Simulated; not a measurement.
Input:

Si5Te8:
```xyz
13
Lattice="7.8147 0.0000 0.0000 -3.9074 6.7678 0.0000 0.0000 0.0000 6.7877" Properties=species:S:1:pos:R:3 pbc="T T T"
Si     0.0000     0.0000     0.0000
Te     0.0000     2.2462     5.1518
Te     1.9453     1.1231     1.6359
Si    -1.9537     3.3839     0.0000
Te    -1.9621     5.6446     5.1518
Te     0.0000     4.5118     1.5387
Si     3.9074     0.0000     0.0000
Te     3.9074     2.2559     5.2490
Te     5.8694     1.1231     1.6359
Si     1.9537     3.3839     0.0000
Te     1.9621     5.6446     5.1518
Te     3.9074     4.5215     1.6359
Si     0.0000     0.0000     3.3938
```

This is the PBE-relaxed structure.

### Question
All from DFT-PBE with PAW potentials, unless another level is named. Estimate the electronic character.

### Answer
metallic (no gap).

### Question
What about the formation energy from the elements (no fitted shifts)?

### Answer
0.100 eV/atom.

### Question
And the density of states at the Fermi level?

### Answer
0.37 states/eV per atom (mean over ±0.08 eV).

Space group P-3m1. The start of the workflow was typed in or built on a structure type; neither database checked (COD, Materials Project) lists it. Whether it is the stable phase at ambient conditions was not checked. The cell was relaxed with PBE under the symmetry of its start; whether a distortion lowers the energy is not shown. The references are the lowest solids computed at this level, not always the standard phases. Scalar-relativistic: spin–orbit coupling is off unless named, which matters more the heavier the elements.

Potentials: the earlier of the program's two PAW sets.
